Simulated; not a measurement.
Consider the following.

CsF:
```
CELL_PARAMETERS angstrom
      0.00000     2.97808     2.97808
      2.97808     0.00000     2.97808
      2.97808     2.97808     0.00000
ATOMIC_POSITIONS crystal
  Cs 0.00000 0.00000 0.00000
  F  0.50000 0.50000 0.50000
```

This is the PBEsol-relaxed structure.

Task: All from the unnamed program at the PBEsol level (PAW), unless another level is named. Give the Poisson's ratio.

Result: 0.32.

Task: And the highest zone-centre frequency (without LO–TO term)?

Result: 115 cm⁻¹.

Space group Fm-3m (rock salt). The cell was relaxed with PBEsol under the symmetry of its start; of distortions, only those at the zone centre were tested. Scalar-relativistic: spin–orbit coupling is off unless named, which matters more the heavier the elements.

Potentials: the later of the program's two PAW sets.
